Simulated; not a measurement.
Unnamed-code input:

Unnamed-code input:
```yaml
crystal:
  lattice:
    - [5.4851, 0.0, 0.0]
    - [0.0, 6.47772, 0.0]
    - [0.0, 0.0, 5.22361]
  atoms:
    - { symbol: Zn, position: [0.083, 0.625, 0.0] }
    - { symbol: Zn, position: [0.917, 0.375, 0.5] }
    - { symbol: Zn, position: [0.583, 0.875, 0.0] }
    - { symbol: Zn, position: [0.417, 0.125, 0.5] }
    - { symbol: Ga, position: [0.078, 0.125, 0.0] }
    - { symbol: Ga, position: [0.922, 0.875, 0.5] }
    - { symbol: Ga, position: [0.578, 0.375, 0.0] }
    - { symbol: Ga, position: [0.422, 0.625, 0.5] }
    - { symbol: O, position: [0.068, 0.112, 0.365] }
    - { symbol: O, position: [0.932, 0.888, 0.865] }
    - { symbol: O, position: [0.568, 0.388, 0.365] }
    - { symbol: O, position: [0.432, 0.612, 0.865] }
    - { symbol: N, position: [0.095, 0.64, 0.395] }
    - { symbol: N, position: [0.905, 0.36, 0.895] }
    - { symbol: N, position: [0.595, 0.86, 0.395] }
    - { symbol: N, position: [0.405, 0.14, 0.895] }
kpoints:
  mp_grid: { grid: [5, 4, 5] }
basis: { xc_grid: 2 }
hamiltonian:
  xc: pbe
  pseudopotentials: { paw: { folder: ./paw }, kind: paw }
scf:
  occupations: { method: gaussian, width: 0.05 }
relax:
  f_tol: 0.02
  max_steps: 150
  cell: {}
output: { eigenvalues: true }
```

Output (shortened):

```
Relaxation: its limit of steps is 150 (relax.max_steps)
Pseudopotentials: kind: paw
Pseudopotential: Zn, paw, valence charge 12
Pseudopotential: Ga, paw, valence charge 13
Pseudopotential: O, paw, valence charge 6
Pseudopotential: N, paw, valence charge 5
Functional definition: PBE
Crystal: 16 atoms, lattice volume = 185.600 Å³
Basis set: ecut = 420 eV, 3635 PW (Γ), exchange–correlation on 80×90×72 points (8 copies of the dense FFT grid, shifted against one another)
Bands: 88, of which v1, the nominal top of the filled ones, is band 72 counted from 1 (71 counted from 0)
Symmetry: 4 space group operations
Space group: Pna21 (ITA 33), of the structure as read, at distance tolerance 5.7e-5 Å
k-points: 27 of 100 (time reversal used)
Initial density: superposition of atomic densities (chi_scale 0.1, normalization cell, long waves kept (reshape's long-wave potential 0.05 eV rms))
Initial wavefunctions: pseudopotential atomic-orbital guess
Eigensolver: davidson
Functional: x = pbe(κ = 0.804, μ = 0.2195149727645171), c = pbe(β = 0.06672455060314922)
all-band conjugate gradients solve this SCF's bands
SCF 1 converged in 11 iterations: F = -32217.820320 eV  dr2 = 1.59e-8
relax step   1: F+E_penalty+E_count = -32217.82032046 eV  Δ(F+E_penalty+E_count) = +0.000e0 eV  max|allowed force component| = 1.027e0 eV/Å  Δτ_max = 0.0000 Å  P = +7.859 GPa  Ω = 185.600 Å³  (11 SCF iters, dr2 threshold 1.00e-7 eV, accepted)
density extrapolation: transplant  |δρ|_rms = 6.698e-2 e/Å³  SAD shift = 2.932e-1 e/Å³
Crystal: 16 atoms, lattice volume = 189.858 Å³
Basis set: ecut = 420 eV, 3719 PW (Γ), exchange–correlation on 80×90×72 points (8 copies of the dense FFT grid, shifted against one another)
Initial density: handed on by an earlier stage of this run
Initial wavefunctions: those handed on with the density
SCF 2 converged in 8 iterations: F = -32218.382618 eV  dr2 = 2.21e-7
relax step   2: F+E_penalty+E_count = -32218.38261782 eV  Δ(F+E_penalty+E_count) = -5.623e-1 eV  max|allowed force component| = 4.945e-1 eV/Å  Δτ_max = 0.0434 Å  P = +3.337 GPa  Ω = 189.858 Å³  energy of the carried Pulay correction = -9.986e-3 eV  (8 SCF …
density extrapolation: transplant  |δρ|_rms = 6.605e-2 e/Å³  SAD shift = 3.098e-1 e/Å³
Crystal: 16 atoms, lattice volume = 193.256 Å³
Basis set: ecut = 420 eV, 3775 PW (Γ), exchange–correlation on 80×90×72 points (8 copies of the dense FFT grid, shifted against one another)
SCF 3 converged in 8 iterations: F = -32218.574652 eV  dr2 = 1.60e-7
relax step   3: F+E_penalty+E_count = -32218.57465168 eV  Δ(F+E_penalty+E_count) = -1.920e-1 eV  max|allowed force component| = 1.254e-1 eV/Å  Δτ_max = 0.0490 Å  P = +0.383 GPa  Ω = 193.256 Å³  energy of the carried Pulay correction = -1.780e-2 eV  (8 SCF …
density extrapolation: transplant  |δρ|_rms = 6.534e-2 e/Å³  SAD shift = 1.293e-1 e/Å³
Crystal: 16 atoms, lattice volume = 194.064 Å³
SCF 4 converged in 6 iterations: F = -32218.584174 eV  dr2 = 5.22e-7
relax step   4: F+E_penalty+E_count = -32218.58417374 eV  Δ(F+E_penalty+E_count) = -9.522e-3 eV  max|allowed force component| = 2.545e-2 eV/Å  Δτ_max = 0.0246 Å  P = -0.072 GPa  Ω = 194.064 Å³  energy of the carried Pulay correction = -1.963e-2 eV  (6 SCF …
density extrapolation: transplant  |δρ|_rms = 6.522e-2 e/Å³  SAD shift = 3.521e-2 e/Å³
Crystal: 16 atoms, lattice volume = 194.049 Å³
SCF 5 converged in 5 iterations: F = -32218.585169 eV  dr2 = 1.46e-7
relax step   5: F+E_penalty+E_count = -32218.58516941 eV  Δ(F+E_penalty+E_count) = -9.957e-4 eV  max|allowed force component| = 8.127e-3 eV/Å  Δτ_max = 0.0067 Å  P = -0.047 GPa  Ω = 194.049 Å³  energy of the carried Pulay correction = -1.960e-2 eV  (5 SCF …
density extrapolation: transplant  |δρ|_rms = 6.524e-2 e/Å³  SAD shift = 3.688e-3 e/Å³
Crystal: 16 atoms, lattice volume = 193.958 Å³
SCF 6 converged in 6 iterations: F = -32218.585413 eV  dr2 = 9.31e-10
relax step   6: F+E_penalty+E_count = -32218.58541346 eV  Δ(F+E_penalty+E_count) = -2.440e-4 eV  max|allowed force component| = 1.134e-3 eV/Å  Δτ_max = 0.0009 Å  P = +0.013 GPa  Ω = 193.958 Å³  energy of the carried Pulay correction = -1.939e-2 eV  (6 SCF …
Crystal: 16 atoms, lattice volume = 193.958 Å³
Initial wavefunctions: pseudopotential atomic-orbital guess (no wavefunctions were taken with the density)
SCF 7 converged in 8 iterations: F = -32218.609732 eV  dr2 = 1.02e-10
relax step   7: F+E_penalty+E_count = -32218.60973218 eV  Δ(F+E_penalty+E_count) = -2.432e-2 eV  max|allowed force component| = 1.579e-3 eV/Å  Δτ_max = 0.0000 Å  P = +0.174 GPa  Ω = 193.958 Å³  stress off target by 2.68e-1 GPa  SCF on the basis re-selected at …
density extrapolation: transplant  |δρ|_rms = 6.534e-2 e/Å³  SAD shift = 4.126e-3 e/Å³
Crystal: 16 atoms, lattice volume = 194.210 Å³
SCF 8 converged in 5 iterations: F = -32218.609338 eV  dr2 = 8.11e-8
relax step   8: F+E_penalty+E_count = -32218.60933807 eV  Δ(F+E_penalty+E_count) = +3.941e-4 eV  max|allowed force component| = 3.175e-3 eV/Å  Δτ_max = 0.0006 Å  P = -0.019 GPa  Ω = 194.210 Å³  energy of the carried Pulay correction = -5.694e-4 eV  (5 SCF …
Crystal: 16 atoms, lattice volume = 194.210 Å³
SCF 9 converged in 7 iterations: F = -32218.609922 eV  dr2 = 7.91e-11
relax step   9: F+E_penalty+E_count = -32218.60992207 eV  Δ(F+E_penalty+E_count) = -5.840e-4 eV  max|allowed force component| = 3.151e-3 eV/Å  Δτ_max = 0.0000 Å  P = -0.017 GPa  Ω = 194.210 Å³  stress off target by 2.39e-2 GPa  SCF on the basis re-selected at …
SCF converged after 7 iterations
Free energy (F): -32218.609922 eV
Harris-Foulkes:  -32218.609922 eV  (|F-HF|=4.37e-11)
Internal energy: -32218.609922 eV  (E = F + TS)
E sigma→0 (E₀):  -32218.609922 eV
Fermi energy:    8.409396 eV
--- Per-component energies (eV) ---
  E_band       = 20.745535
  E_kinetic    = 2214.985184
  E_local      = -14830.703549  (includes V_loc(G=0)·N_el)
  E_nonlocal   = 3285.003411
  E_hartree    = 7023.455414
  E_xc         = -1083.235737
  E_vxc        = -1085.245954  (∫ρ·V_xc dr)
  E_paw        = -16747.915706  (= ΣΔE_a)
  E_vpaw       = -3610.209493  (= ΣTr[D̂ρ^β])
  E_aug_tail   = 0.004797  (compensation charges beyond the density's cutoff)
  E_ewald      = -12080.203736
  E_smearing   =  0.000000  (= −TS)
  E_closure    =  0.000000  (closes the sum)
  Σ components = -32218.609922   (vs F -32218.609922, Δ=0.00e0)
--- Forces (eV/Å), atoms counted from 1 ---
  atom   1  Zn    -0.00039453    -0.00168585     0.00069795
  atom   2  Zn     0.00039453     0.00168585     0.00069795
  atom   3  Zn    -0.00039453     0.00168585     0.00069795
  atom   4  Zn     0.00039453    -0.00168585     0.00069795
  atom   5  Ga    -0.00042267     0.00315110    -0.00179849
  atom   6  Ga     0.00042267    -0.00315110    -0.00179849
  atom   7  Ga    -0.00042267    -0.00315110    -0.00179849
  atom   8  Ga     0.00042267     0.00315110    -0.00179849
  atom   9  O     -0.00227307    -0.00122582    -0.00028652
  atom  10  O      0.00227307     0.00122582    -0.00028652
  atom  11  O     -0.00227307     0.00122582    -0.00028652
  atom  12  O      0.00227307    -0.00122582    -0.00028652
  atom  13  N      0.00116395     0.00035269     0.00138747
  atom  14  N     -0.00116395    -0.00035269     0.00138747
  atom  15  N      0.00116395    -0.00035269     0.00138747
  atom  16  N     -0.00116395     0.00035269     0.00138747
  max |Σ_I F_I| component: 1.65e-6 eV/Å
--- Stress (GPa, compression-positive) ---
       -0.023859       0.000000       0.000000
        0.000000      -0.013985       0.000000
        0.000000       0.000000      -0.013209
  P = ⅓ Tr σ = -0.0170 GPa (-0.170 kbar)
  The stress holds the Pulay correction. Without it, at fixed plane waves, as pw.x and ABINIT print it: P = -0.3755 GPa
  The stress includes an estimate of the error left by incomplete SCF convergence (largest component 0.0001 GPa).
--- Band table (eV; the first three rows and the last of 27) ---
  k-point 0: bands = ["-10.4300", "-10.1920", "-10.0691", "-9.9225", "-6.7196", "-6.5383", "-6.4891", "-6.3841", "-5.4568", "-5.4563", "-5.4467", "-5.4180", "-5.4078", "-5.3372", "-5.3307", "-5.3274", "-5.2823", "-5.2762", "-5.2750", "-5.2553", "-5.2391", …
  k-point 1: bands = ["-10.3872", "-10.1610", "-10.0938", "-9.9424", "-6.6968", "-6.5205", "-6.5080", "-6.3958", "-5.4535", "-5.4454", "-5.4422", "-5.4176", "-5.4086", "-5.3307", "-5.3284", "-5.3275", "-5.2869", "-5.2841", "-5.2761", "-5.2597", "-5.2419", …
  k-point 2: bands = ["-10.2823", "-10.1693", "-10.0846", "-10.0007", "-6.6362", "-6.5626", "-6.4771", "-6.4295", "-5.4438", "-5.4369", "-5.4165", "-5.4164", "-5.3868", "-5.3267", "-5.3209", "-5.3136", "-5.3019", "-5.2981", "-5.2894", "-5.2619", "-5.2577", …
  k-point 26: bands = ["-10.1806", "-10.1791", "-10.0772", "-10.0756", "-6.5467", "-6.5386", "-6.4816", "-6.4735", "-5.4479", "-5.4346", "-5.4109", "-5.4033", "-5.3403", "-5.3363", "-5.3291", "-5.3245", "-5.3070", "-5.2871", "-5.2667", "-5.2593", "-5.2326", …
  band table: 88 of 88 bands, residual norms ≤ 1.0e-3 eV
--- Relaxed structure (7 steps of the walk, 7 accepted, 2 SCFs on fresh bases) ---
  F+E_penalty+E_count = -32218.60992207 eV   max|allowed force component| = 3.151e-3 eV/Å   (the final SCF, on the basis selected at the relaxed cell)
to start a new deck from the relaxed geometry:
  cell:  # Å, volume = 194.2100 Å³
    - [5.665138587796612, 0.0, 0.0]
    - [0.0, 6.514397174453729, 0.0]
    - [0.0, 0.0, 5.262436059715261]
  atoms:
    - { symbol: Zn, position: [0.075521297335543, 0.6143531227238543, 0.010898052915785604] }
    - { symbol: Zn, position: [0.924478702664457, 0.38564687727614544, 0.5108980529157856] }
    - { symbol: Zn, position: [0.575521297335543, 0.8856468772761454, 0.010898052915785605] }
    - { symbol: Zn, position: [0.4244787026644571, 0.11435312272385449, 0.5108980529157856] }
    - { symbol: Ga, position: [0.08215684274473894, 0.13437277371001866, -0.005657788749891265] }
    - { symbol: Ga, position: [0.9178431572552612, 0.8656272262899813, 0.49434221125010885] }
    - { symbol: Ga, position: [0.5821568427447389, 0.3656272262899813, -0.005657788749891266] }
    - { symbol: Ga, position: [0.4178431572552611, 0.6343727737100185, 0.49434221125010885] }
    - { symbol: O, position: [0.07056897701904809, 0.11405849335162045, 0.36675564596213284] }
    - { symbol: O, position: [0.9294310229809524, 0.8859415066483795, 0.8667556459621326] }
    - { symbol: O, position: [0.570568977019048, 0.3859415066483795, 0.36675564596213284] }
    - { symbol: O, position: [0.4294310229809519, 0.6140584933516204, 0.8667556459621326] }
    - { symbol: N, position: [0.09727066447274416, 0.6328742312470872, 0.38800408987197293] }
    - { symbol: N, position: [0.9027293355272561, 0.36712576875291264, 0.8880040898719729] }
    - { symbol: N, position: [0.597270664472744, 0.8671257687529127, 0.38800408987197293] }
    - { symbol: N, position: [0.40272933552725604, 0.1328742312470873, 0.8880040898719729] }
```

Cost: roughly 10 core-minutes on shared cores.

Space group Pna2_1. The start of the workflow was typed in or built on a structure type; neither database checked (COD, Materials Project) lists it. Its standing as an ambient phase is unchecked. The PBE relaxation kept the symmetry of its start; its stability against distortions is not shown here. Spin–orbit coupling is left out wherever it is not named.

Potentials: the earlier of the program's two PAW sets.

The unnamed code is a plane-wave DFT program.
